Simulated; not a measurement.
A starting guess for ZnO:

```
CELL_PARAMETERS angstrom
      3.07459     0.00000     0.00000
     -1.53730     2.66268     0.00000
      0.00000     0.00000     4.28523
ATOMIC_POSITIONS crystal
  Zn 0.00000 0.00000 0.00000
  Zn 0.00000 0.00000 0.50000
  O  0.33333 0.66667 0.25000
  O  0.66667 0.33333 0.75000
```

### Question
What pressure does plane-wave PAW r²SCAN find here?

### Answer
34.9 GPa.

### Question
Cell and atoms are relaxed under the start's symmetry. What changes?

### Answer
The volume grows by 12.2 % and the energy changes by -380 meV/atom; space group P6_3/mmc. Structure at the end of this first relaxation, on a coarse k-mesh:
```
CELL_PARAMETERS angstrom
      2.97724     0.00000     0.00000
     -1.48862     2.57836     0.00000
      0.00000     0.00000     5.12606
ATOMIC_POSITIONS crystal
  Zn 0.00000 0.00000 0.00000
  Zn 0.00000 0.00000 0.50000
  O  0.33333 0.66667 0.25000
  O  0.66667 0.33333 0.75000
```

The start of the workflow was typed in or built on a structure type; the Crystallography Open Database copy checked does not list it. It is not the phase usual at ambient conditions (space group No. 186). The r²SCAN relaxation kept the symmetry of its start; whether a distortion lowers the energy is not shown.

Potentials: the earlier of the program's two PAW sets. The files were generated under PBE; for other functionals the program regenerates the frozen cores, and for LDA and PBEsol the local potential too.
